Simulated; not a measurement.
HfSiO4 (zircon type, space group I4_1/amd)

```xyz
12
Lattice="-3.3227 3.3227 3.0071 3.3227 -3.3227 3.0071 3.3227 3.3227 -3.0071" Properties=species:S:1:pos:R:3 pbc="T T T"
O      3.3227     2.0987    -1.0890
O      3.3227     1.2241     2.5925
O      3.3227    -1.2241     2.5925
O      0.0000     1.2241     1.9181
O      1.2241     0.0000     4.0961
O      4.5468     0.0000     0.4146
O      2.0987     0.0000     0.4146
O      2.0987     3.3227     1.0890
Si     0.0000     0.0000     3.0071
Si     3.3227     0.0000     1.5035
Hf     0.0000     3.3227     1.5035
Hf     0.0000     0.0000     0.0000
```

The atoms are displaced by Q × the pattern below (from a DFPT mode at Γ, largest move 1; Q in Å), at fixed cell.

```json
[
 {"atom": "O1", "x": "0.000", "y": "-0.670", "z": "-0.409"},
 {"atom": "O2", "x": "0.000", "y": "-0.670", "z": "-0.409"},
 {"atom": "O3", "x": "0.000", "y": "0.670", "z": "-0.409"},
 {"atom": "O4", "x": "0.000", "y": "0.670", "z": "-0.409"},
 {"atom": "O5", "x": "-0.670", "y": "0.000", "z": "-0.409"},
 {"atom": "O6", "x": "0.670", "y": "0.000", "z": "-0.409"},
 {"atom": "O7", "x": "-0.670", "y": "0.000", "z": "-0.409"},
 {"atom": "O8", "x": "0.670", "y": "0.000", "z": "-0.409"},
 {"atom": "Si9", "x": "0.000", "y": "0.000", "z": "1.000"},
 {"atom": "Si10", "x": "0.000", "y": "0.000", "z": "1.000"},
 {"atom": "Hf11", "x": "0.000", "y": "0.000", "z": "-0.011"},
 {"atom": "Hf12", "x": "0.000", "y": "0.000", "z": "-0.011"}
]
```

Calculation: PBE (plane waves to 420 eV, PAW, scalar-relativistic). k mesh 6×6×6 (Γ-centred), Fermi-Dirac smearing 0.05 eV. E stands for the smeared free energy. HfSiO4 is run without spin polarisation. HfSiO4 was relaxed with its symmetry unable to fall. Relaxed HfSiO4 has the space group of a phase filed in the COD or a table of measured cells, and wasn't matched to it further. Spin-orbit coupling is left out, though Hf is heavy. The zero of ΔE is the undisplaced structure.

```csv
Q (Å),ΔE (meV/cell)
-0.1000,2317
-0.0833,withheld
-0.0667,1003
-0.0500,559
-0.0333,247
-0.0167,61
0.0000,0
0.0167,61
0.0333,247
0.0500,559
0.0667,1003
0.0833,withheld
0.1000,2317
```

Fit an even polynomial form (powers 2, 4) to the given rows and predict ΔE at Q = 0.0833.

Least squares on the 11 given rows: ΔE = (220700)·Q² + (1100000)·Q⁴, in meV/cell with Q in Å; root-mean-square residual 0.6 meV/cell. At 0.0833 the fit gives 1584 meV/cell; the calculation gives 1586 meV/cell, so the interpolation is off by -2 (-0.1 %). The quadratic term alone would give 1531 meV/cell.

(A displaced cell: forces are minus the slopes of the energy, force constants its curvatures, and phonons follow from these.)
